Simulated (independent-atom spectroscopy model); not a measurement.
**Angle-resolved photoemission from 12 nm Ag on GaAs**

Simulated: angle-resolved photoelectron peak ratio of a uniform film on a substrate, with effective attenuation lengths from TPP-2M inelastic mean free paths (nominal band gaps) corrected for elastic scattering by the single-scattering albedo, Dirac-Hartree-Slater cross sections, magic-angle geometry in the dipole approximation. Angles are from the surface normal. Film Ag (9.5 g/cm³) on GaAs (5.32 g/cm³), photon energy 5414.7 eV, peaks Ag 2p3/2 (film) and As 2p3/2 (substrate).

Attenuation lengths: 2.23 nm for the film peak in the film, 4.08 nm for the substrate peak in the film and 6.23 nm in the substrate.

The ratio is R = R∞·[1 − exp(−d/(L_f cos θ))]/exp(−d/(L_s cos θ)), with L_f and L_s the first two lengths and R∞ = 4.008 the ratio of the bulk signals, which holds the third.

| emission angle (°) | film/substrate ratio |
| --- | --- |
| 0 | 75.5 |
| 10 | 79.0 |
| 20 | 91.3 |
| 30 | 119 |
| 40 | 186 |
| 45 | 256 |
